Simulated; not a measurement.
```yaml
crystal:
  lattice:
    - [4.2137932212, 0.0, 0.0]
    - [0.0, 4.2137932212, 0.0]
    - [0.0, 0.0, 5.2461824353]
  atoms:
    - { symbol: Cm, position: [0.0, 0.5, 0.0], spin: 6.0 }
    - { symbol: Cm, position: [0.5, 0.0, 0.5], spin: 6.0 }
    - { symbol: C, position: [0.0, 0.0, 0.25] }
    - { symbol: C, position: [0.0, 0.0, 0.75] }
basis:
  ecutwfc: 420
  ecutrho_ratio: 4
kpoints:
  mp_grid: { grid: [4, 4, 4] }
hamiltonian:
  xc: pbesol
scf:
  occupations: { method: gaussian, width: 0.05 }
output:
  forces: true
  stress: true
  eigenvalues: true
  populations: true
magnetization:
  spin_polarized: true
```

Task: What does this input ask for?

Result: It asks for a single-point calculation of CmC with PBEsol (scalar-relativistic), a cutoff of 420 eV (density cutoff 4 times that), a Γ-centred 4×4×4 mesh and Gaussian smearing of 0.05 eV, with collinear spin, starting moments 6.00, 6.00, 0.00, 0.00 μB on the atoms in order. Forces, stress and eigenvalues are wanted, and also Löwdin populations.

Task: How large is the problem?

Result: 44 valence electrons, 1789 plane waves at Γ, 16 symmetry operations and 18 irreducible k-points; it took 11 SCF iterations in all.

The cell came from substitution into a structure type; no database entry of this phase was matched, which doesn't show that none exists.

Cost: the PBEsol single point behind this (4 atoms in its input) needed 5.6 s on 4 threads (processor not recorded). The program was a development build.
